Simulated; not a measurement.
NbRu:
```yaml
crystal:
  lattice:
    - [3.05795, 0.00000, 0.00000]
    - [0.00000, 3.05795, 0.00000]
    - [0.00000, 0.00000, 3.41789]
  atoms:
    - { symbol: Nb, position: [0.00000, 0.00000, 0.00000] }
    - { symbol: Ru, position: [0.50000, 0.50000, 0.50000] }
```

Relaxed with PBE. Special points in fractions of this cell's reciprocal vectors: Γ (0.000, 0.000, 0.000); X (0.000, 0.500, 0.000); M (0.500, 0.500, 0.000); Z (0.000, 0.000, 0.500); R (0.000, 0.500, 0.500); A (0.500, 0.500, 0.500).

### Question
List the band energies nearest the Fermi level at these points for plane-wave PAW PBE.

### Answer
In eV from the Fermi level; about four levels below and three above (degenerate sets whole), none deeper than 8.9 eV; points with the same levels are listed once.

```csv
k,below,above
Γ,-5.32 -2.23 -2.23 -1.35,0.28 1.59 3.55
X,-1.98 -1.78 -1.06 -0.82,0.24 1.84 1.91
M,-5.56 -5.36 -4.35 -4.35,0.42 1.15 1.90 1.90
Z,-2.44 -1.59 -1.59 -0.68,0.20 0.54 0.54
R,-5.24 -3.25 -3.22 -0.77,0.64 0.78 1.02
A,-3.05 -3.05 -2.45 -2.45 -0.24,0.46 3.03 4.10
```

Space group P4/mmm (L1₀ or tetragonal B2). The first step of the workflow began from a Materials Project structure, measured or hypothetical; the Crystallography Open Database files this formula in space group No. 123, but the cells were not matched. Its standing as an ambient phase is unchecked. Symmetry was held in the PBE relaxation; of distortions, only those at the zone centre were tested. No spin polarisation was allowed. Scalar-relativistic: spin–orbit coupling is off unless named, which matters more the heavier the elements.

Potentials: the later of the program's two PAW sets.
